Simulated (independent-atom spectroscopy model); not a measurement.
Simulated: angle-resolved photoelectron peak ratio of a uniform film on a substrate, with effective attenuation lengths from TPP-2M inelastic mean free paths (nominal band gaps) corrected for elastic scattering by the single-scattering albedo, Dirac-Hartree-Slater cross sections, magic-angle geometry in the dipole approximation. Angles are from the surface normal. Film WSe₂ (8.48 g/cm³) on SiC (3.21 g/cm³), photon energy 9251.7 eV, peaks W 3p3/2 (film) and Si 1s (substrate).

Attenuation lengths: 8.05 nm for the film peak in the film, 8.50 nm for the substrate peak in the film and 11.2 nm in the substrate.

Question: The model is R = R∞·[1 − exp(−d/(L_f cos θ))]/exp(−d/(L_s cos θ)), with L_f and L_s the lengths of the film and substrate peaks in the film, and R∞ = 1.082 the ratio of the two bulk signals. How thick is the film?

```tsv
emission angle (°)	film/substrate ratio
0	0.0480
10	0.0487
20	0.0511
30	0.0555
40	0.0630
45	0.0684
50	0.0754
55	0.0848
```

Answer: d = 0.35 nm. At normal emission 1 − exp(−d/L_f) = 0.0426 and exp(−d/L_s) = 0.960, which gives R ≈ 0.0480.
